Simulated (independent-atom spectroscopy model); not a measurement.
**Photoelectron survey of Mg₁₇Al₁₂**

Material: Mg₁₇Al₁₂, density 2.153 g/cm³ (from a DFT-relaxed cell). Simulated survey. Each area is atoms × Dirac-Hartree-Slater cross section × dipole angular factor (unpolarised light) × TPP-2M mean free path, with flat transmission and tabulated elemental binding energies, so there are no chemical shifts. The TPP-2M gap parameter is set to 0, which shortens the paths if the solid is an insulator. Listed are full shells bound by more than 14 eV, with kinetic energy above 150 eV and area above 1 % of the strongest (a doublet is listed only if both partners pass the cuts on binding and kinetic energy, and then whole if its stronger partner passes 1 %); Auger lines and the 2s levels of N, O and F are left out, and shallow levels are bands in real solids.

Conditions: photon energy 1486.7 eV, 54.7° between source and analyser.

Peaks as binding energy (eV) (assignment, relative intensity): 49.3 (Mg 2p, 13.0), 72.6 (Al 2p, 14.6), 88.6 (Mg 2s, 22.2), 117.8 (Al 2s, 20.2), 1303.0 (Mg 1s, 100.0).

Problem. How do the shares of the listed intensity compare with the atomic fractions?

Solution. Mg: 79.6 % of the intensity, 58.6 % of the atoms; Al: 20.4 % of the intensity, 41.4 % of the atoms. Subshell cross sections and mean free paths differ from peak to peak.
